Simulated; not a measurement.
A starting guess for TiO2:

```yaml
crystal:
  lattice:
    - [2.80574, 0.00000, 0.00000]
    - [-1.40287, 2.42985, 0.00000]
    - [0.00000, 0.00000, 4.52625]
  atoms:
    - { symbol: Ti, position: [0.00000, 0.00000, 0.00000] }
    - { symbol: O, position: [0.33333, 0.66667, 0.25200] }
    - { symbol: O, position: [0.66667, 0.33333, 0.74800] }
```

### Question
What pressure and largest force component does plane-wave PAW PBE find here?

### Answer
9.8 GPa and 2.42 eV/Å.

### Question
Cell and atoms are relaxed under the start's symmetry. What changes?

### Answer
The volume grows by 37.9 % and the energy changes by -252 meV/atom; space group P-3m1. Structure at the end of this first relaxation, on a 10×10×5 k-mesh:
```yaml
crystal:
  lattice:
    - [2.98952, 0.00000, 0.00000]
    - [-1.49476, 2.58900, 0.00000]
    - [0.00000, 0.00000, 5.49669]
  atoms:
    - { symbol: Ti, position: [0.00000, 0.00000, 0.00000] }
    - { symbol: O, position: [0.33333, 0.66667, 0.17553] }
    - { symbol: O, position: [0.66667, 0.33333, 0.82447] }
```

The cell is a constructed one: a structure type filled with these elements; neither database checked (COD, Materials Project) lists it. It is not the phase usual at ambient conditions (space group No. 61, 136, 141). The cell was relaxed with PBE under the symmetry of its start; its stability against distortions is not shown here. The run is not spin-polarised. A crystal of weakly bound layers computed without a dispersion correction: the cell and the soft elastic constants depend strongly on that.

Potentials: the later of the program's two PAW sets.
